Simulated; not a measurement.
Relaxed-ion elastic tensor of MgGa$_{2}$O$_{4}$ (spinel, Fd-3m) in GPa (Voigt order), r²SCAN (plane waves, PAW); density 5.22 g/cm³, 10.36 Å³ per atom.

```
253  152  152  0.0  0.0  0.0
152  253  152  0.0  0.0  0.0
152  152  253  0.0  0.0  0.0
0.0  0.0  0.0  122  0.0  0.0
0.0  0.0  0.0  0.0  122  0.0
0.0  0.0  0.0  0.0  0.0  122
```

Task: Is the crystal mechanically stable?

Result: Yes: the smallest eigenvalue of C is 100 GPa.

Task: Work out the Voigt, Reuss and Hill averages.

Result: K_V = 186, K_R = 186, K_H = 186; G_V = 93.2, G_R = 77.6, G_H = 85.4 GPa.

Task: Give Young's modulus, Poisson's ratio, Pugh's ratio and the universal anisotropy index.

Result: E = 9KG/(3K + G) = 222 GPa; ν = 0.30; K/G = 2.18 (ductile by the Pugh limit of 1.75); A_U = 5G_V/G_R + K_V/K_R − 6 = 1.01.

Task: Estimate the sound speeds and the Debye temperature.

Result: v_l = √((K + 4G/3)/ρ) = 7580 m/s, v_t = √(G/ρ) = 4050 m/s, mean 4520 m/s; Θ = (h/k)(3n/4πV)^(1/3) v_m = 617 K.

Task: Give the Zener ratio and Young's modulus along [100], [110] and [111].

Result: A = 2C44/(C11 − C12) = 2.43; 1/E = S11 − 2(S11 − S12 − S44/2)Γ with Γ = 0, 1/4, 1/3 gives 138, 232, 300 GPa.

Task: Solve the Christoffel equation for the three sound speeds along [100], [110], [111].

Result: Eigenvalues of C_ijkl n_j n_l equal ρv². In km/s, slowest first: [100] 4.83, 4.83, 6.96; [110] 3.10, 4.83, 7.89; [111] 3.77, 3.77, 8.17.

The cell was relaxed with r²SCAN under the symmetry of its start; of distortions, only those at the zone centre were tested.

Potentials: the later of the program's two PAW sets.
